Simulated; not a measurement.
# Calculated with an electronic-structure code: IrSe, settings compared

Input:

```yaml
crystal:
  lattice:
    - [0.0, 3.533568, 0.0]
    - [5.842357, -1.766784, 0.0]
    - [1.837187, 0.0, -7.86374]
  atoms:
    - { symbol: Se, position: [0.329, 0.658, 0.313] }
    - { symbol: Se, position: [0.671, 0.342, 0.687] }
    - { symbol: Se, position: [0.393, 0.786, 0.725] }
    - { symbol: Se, position: [0.607, 0.214, 0.275] }
    - { symbol: Ir, position: [0.3547, 0.7094, 0.0192] }
    - { symbol: Ir, position: [0.6453, 0.2906, 0.9808] }
    - { symbol: Ir, position: [0.0335, 0.067, 0.7039] }
    - { symbol: Ir, position: [0.9665, 0.933, 0.2961] }
  symmetry: { tolerance: 0.0003 }
kpoints:
  mp_grid: { grid: [5, 5, 3], shift: [0, 0, 0] }
magnetization:
  spin_polarized: false
scf:
  occupations: { method: cold, width: 0.0129 }
hamiltonian:
  pseudopotentials: { kind: paw }
  xc: pbe
basis:
  ecutwfc: 420
output:
  forces: true
  stress: true
  eigenvalues: true
  write_density: true
  write_potential: true
  elf: true
  volumetric_format: npy
```

The command:

```bash
dft run input.yaml --threads 1 --pin off --max-ram 2560MiB --backend cpu --events-out ev --progress --plain --runs-dir out
```

Origin of the cell: a known structure type with other elements, at an estimated volume, so it need not be a known compound.

Output of this run (shortened):

```
SCF iter   1: F=—  HF=-69613.153566 eV  Δρ=1.70e-2  dr2=9.12e-1  defer=3
SCF iter   2: F=—  HF=-69613.099550 eV  S|Δr|=    0.00e0  Δρ=7.01e-3  dr2=1.37e-1  defer=23
SCF iter   3: F=—  HF=-69613.087274 eV  S|Δr|=    0.00e0  Δρ=2.00e-3  dr2=7.40e-3  defer=192
SCF iter   4: F=—  HF=-69613.086546 eV  S|Δr|=    0.00e0  Δρ=9.32e-4  dr2=3.75e-3  defer=198
SCF iter   5: F=—  HF=-69613.086413 eV  S|Δr|=    0.00e0  Δρ=6.34e-4  dr2=2.85e-4  defer=198
SCF iter   6: F=—  HF=-69613.086399 eV  S|Δr|=    0.00e0  Δρ=9.47e-5  dr2=8.97e-6  defer=198
SCF iter   7: F=—  HF=-69613.086325 eV  S|Δr|=    0.00e0  Δρ=3.24e-5  dr2=1.17e-6  defer=198
SCF iter   8: F=—  HF=-69613.086325 eV  S|Δr|=    0.00e0  Δρ=9.50e-6  dr2=2.81e-7  defer=198
SCF iter   9: F=-69613.086325 eV  HF=-69613.086325 eV  S|Δr|=    0.00e0  Δρ=4.20e-6  dr2=5.44e-8
SCF 1 converged in 9 iterations: F = -69613.086325 eV  dr2 = 5.44e-8
SCF converged after 9 iterations
Stability not checked: this state was not tested for a lower state beside it, because cold or Methfessel-Paxton smearing, or corrected tetrahedra, fill the levels in a way that the test cannot read (fill_not_monotonic; […]
Free energy (F): -69613.086325 eV
Harris-Foulkes:  -69613.086325 eV  (|F-HF|=3.80e-8)
Internal energy: -69613.086308 eV  (E = F + TS)
E sigma→0 (E₀):  -69613.086320 eV
Entropy (-TS):   -0.000018 eV (-0.002 meV/atom)
Fermi energy:    13.437212 eV
--- Per-component energies (eV) ---
  E_band       = -2322.147108
  E_kinetic    = 2970.712413
  E_local      = -16128.046116  (includes V_loc(G=0)·N_el)
  E_nonlocal   = -2080.082487
  E_hartree    = 7282.088471
  E_xc         = -1483.879257
  E_vxc        = -1586.452170  (∫ρ·V_xc dr)
  E_paw        = -44545.607423  (= ΣΔE_a)
  E_vpaw       = -62.457157  (= ΣTr[D̂ρ^β])
  E_aug_tail   = -0.002178  (compensation charges beyond the density's cutoff)
  E_ewald      = -15628.269731
  E_smearing   = -0.000018  (= −TS)
  Σ components = -69613.086325   (vs F -69613.086325, Δ=0.00e0)
--- Forces (eV/Å), atoms counted from 1 ---
  atom   1  Se    -1.574681     0.000000    -2.016074
  atom   2  Se     1.574681     0.000000     2.016074
  atom   3  Se    -1.455178     0.000000     1.582845
  atom   4  Se     1.455178     0.000000    -1.582845
  atom   5  Ir    -0.038029     0.000000     0.699849
  atom   6  Ir     0.038029     0.000000    -0.699849
  atom   7  Ir    -0.408290     0.000000    -1.726095
  atom   8  Ir     0.408290     0.000000     1.726095
  max |Σ_I F_I| component: 2.78e-16 eV/Å
--- Stress (GPa, compression-positive) ---
       -0.088704       0.000000       3.699533
        0.000000       4.646668       0.000000
        3.699531       0.000000       6.766912
  P = ⅓ Tr σ = 3.7750 GPa (37.750 kbar)
```

The same input was run again with these changes:

1. `magnetization` { spin_polarized: false } → { spin_polarized: true } (starts: flip); `kpoints.mp_grid.grid` [5, 5, 3] → [2, 2, 2]; typed moments: none
2. `kpoints.mp_grid.shift` [0, 0, 0] → [0.5, 0.5, 0.5]; `basis.ecutwfc` 420 → "44.1 Ry"
3. `kpoints.mp_grid.grid` [5, 5, 3] → [6, 6, 4]; `crystal.symmetry` { tolerance: 0.0003 } → { detect: false }; `scf.n_extra_bands` default → 4
4. `kpoints.mp_grid.kspacing` default → 0.3; `scf.max_iter` default → 50

| run | end | SCF iterations | P (GPa) | max force component (eV/Å) | moment (μB) | ΔE(σ→0) (meV/atom) |
| --- | --- | --- | --- | --- | --- | --- |
| base | converged | 9 | 3.77 | 2.016 | – | 0 |
| 1 | converged | 25 | 3.72 | 1.898 | 1.25 | -6.26 |
| 2 | converged | 10 | 3.89 | 1.971 | – | -2.62 |
| 3 | converged | 8 | 3.82 | 1.930 | – | -1.06 |
| 4 | input refused | 0 | – | – | – | – |

Energies are compared only where functional, datasets, charge and starting cell are the same.

Not properties of the system: run 1 (too coarse or loose: `kpoints.mp_grid.grid` = [2, 2, 2]).

Caveats of the base run: no moments, though an odd count or open d shells may carry them; no spin-orbit coupling, though heavy elements are present; the k mesh is coarse if the cell is a metal.

Run 1: one start, so the magnetic state may not be the lowest; spin is on but no moment was typed.
Run 2: the k mesh keeps only part of the crystal's symmetry.

The base run ran for 11 s of wall time on 1 CPU thread(s) of a shared host, from the program's own first density.
